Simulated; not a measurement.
Formation energy of NaFeO2-type AcTlS2

Level of theory: DFT, PBEsol, scalar-relativistic, no spin polarisation; plane waves to 600 eV with PAW datasets, Γ-centred 6×6×6 mesh, 0.05 eV Gaussian smearing. The datasets are the program's generated set soft_2.

The start was a prototype's sites filled with these elements, not a measured cell.

Symmetry: R-3m, No. 166, trigonal system. Conventional cell: a = 4.379 Å, b = 4.379 Å, c = 21.715 Å, α = 90.00°, β = 90.00°, γ = 120.00°. Around Tl (site symmetry -3m) lie 6 S at 3.26 Å. Ac (site symmetry -3m) is surrounded by 6 S at 2.97 Å. S (site symmetry 3m) is surrounded by 3 Ac at 2.97 Å and 3 Tl at 3.26 Å. (Shells end 15 % past the nearest neighbour.)

The elements were computed in their standard states with the same datasets, cutoff and functional (metals past bismuth relaxed, though not below 94.5 % of their measured volumes, the rest of the way estimated from pressure and bulk modulus). Absolute energies hang on the potentials; compare differences alone.

Energy of the relaxed cell (4 atoms, smearing extrapolated to zero): -28929.730 eV. Elements, in eV/atom: Tl -11295.674, Ac -15858.377, S -884.892.

Q: What is the formation energy?

A: [-28929.730 − (1 × -11295.674 + 1 × -15858.377 + 2 × -884.892)] / 4 = -1.47 eV/atom, or -142 kJ per mole of atoms.

The value is for 0 K, without zero-point energy. Uncorrected semilocal values for oxides, chalcogenides and halides often miss by tenths of an eV an atom. A negative value shows stability against the elements alone, not against other compounds or structures.

 Scalar-relativistic only: spin–orbit splittings of the heavy atoms' levels are missing.

Wall-clock times with 4 atoms in the input, where recorded: PBEsol single point, 14 s; PBEsol fixed-volume relaxation (4 runs), 15 to 17 s each. They ran on 4 threads (processor not recorded). This isn't a like-for-like benchmark. The program was a development build.
